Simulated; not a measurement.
Notes on ScCuO2

```
CELL_PARAMETERS angstrom
3.24479 0.00000 0.00000
-1.62239 2.81007 0.00000
0.00000 0.00000 11.44013
ATOMIC_POSITIONS crystal
Cu 0.33330 0.66670 0.25000
Cu 0.66660 0.33330 0.75000
Sc 0.00000 0.00000 0.00000
Sc 0.00000 0.00000 0.50000
O 0.33330 0.66670 0.08994
O 0.66660 0.33330 0.58994
O 0.33330 0.66670 0.41006
O 0.66670 0.33340 0.91006
```

Single point with r2SCAN, with U_eff = 4.2 eV on Cu d, U_eff = 6.1 eV on O p (all-electron-ortho-atomic projectors), collinear spin. Cutoff 500 eV, PAW datasets, 8×8×2 Γ-centred k mesh, fermi-dirac filling (width 0.0196 eV).

The state carries no moments; the state need not be the lowest.

Charges: Bader charges in e: Sc +2.26, Cu +0.63, O -1.44. In the mean Sc gives up most and O takes most.
Electronic structure: The gap is 3.16 eV, indirect or between spins (the least direct gap found is 3.22 eV).
Forces: The largest is on O8 (and as large on other atoms): 0.15 eV/Å, components (0.00, 0.00, 0.15). It makes 180° with the line to a nearest neighbour, Cu2 at 1.83 Å, pointing away from it.
Contacts: Cu–O at 1.83 Å: least valence density 0.84 e/Å³ and ELF 0.21 there. Sc–O at 2.14 Å: least valence density 0.45 e/Å³ and ELF 0.14 there. Both are smooth PAW fields, read partly inside the augmentation spheres.
Stress: The pressure is -2.0 GPa (compression positive), so with the atoms held at these fractions the cell would first shrink.

Origin: a database entry at a rescaled volume. Caveats: the input typed no starting moments.

Run time: the run behind this (8 atoms in its input) needed 2.6 min of wall time on one thread (processor not recorded). The program was a development build.
